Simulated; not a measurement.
Stress against strain in Al2Au

```xyz
3
Lattice="0.0000 3.0000 3.0000 3.0000 0.0000 3.0000 3.0000 3.0000 0.0000" Properties=species:S:1:pos:R:3 pbc="T T T"
Al    1.5000    1.5000    1.5000
Al    4.5000    4.5000    4.5000
Au    0.0000    0.0000    0.0000
```

Atoms are numbered in the order listed.

The cell comes from COD entry 9008999, which wasn't checked; take it as a given geometry.

No spin–orbit coupling, which matters for the heavy atoms here.

These are results of DFT, LDA, all-electron LAPW, scalar-relativistic, not measurements.

Numerical set-up: a Γ-centred 11×11×11 k mesh, Fermi–Dirac smearing of 0.05 eV, basis error target 0.5 meV/atom, no spin polarisation.

The strain is applied along the Cartesian axes of the cell as listed (the other components stay zero). Fractional coordinates are held (clamped ions).

σ is the change of stress from the unstrained cell, whose pressure is -2.52 GPa (positive in compression); in σ tension is positive, so slopes are stress–strain coefficients at that pressure. In a metal the k mesh adds noise.

Only quantities that a quadratic follows smoothly over the whole series are listed; rougher ones are left out.

| εzz | σzz (GPa) | σxx (GPa) |
| --- | --- | --- |
| -0.0200 | -3.09 | -1.92 |
| 0.0000 | 0.00 | 0.00 |
| 0.0100 | 1.39 | 0.89 |
| 0.0200 | 2.70 | 1.72 |

Q: Fit the series and read off the stiffness at zero strain.

A: Least-squares fits y = p0 + p1 x + p2 x² to the rows give σzz (GPa): p1 = 145, p2 = -480; σxx (GPa): p1 = 91, p2 = -250. So C11 = 145 GPa and C12 = 91 GPa, which gives B = (C11 + 2 C12)/3 = 109 GPa.

Q: One run, at εzz = -0.0100, is withheld. Predict its row.

A: The fits give -1.50, -0.93; the run gave -1.49, -0.94.

Cost: 5 timed runs behind this (inputs of 3 atoms) took 53 to 83 s of wall time each (median 82 s), on one thread of Arm Neoverse V1 or Arm Neoverse V2. Launch command: `dft run input.yaml --threads 1 --pin off --max-ram 4096MiB --backend cpu --events-out ev --progress --plain --runs-dir out`. The hosts were shared, and the program was a development build.
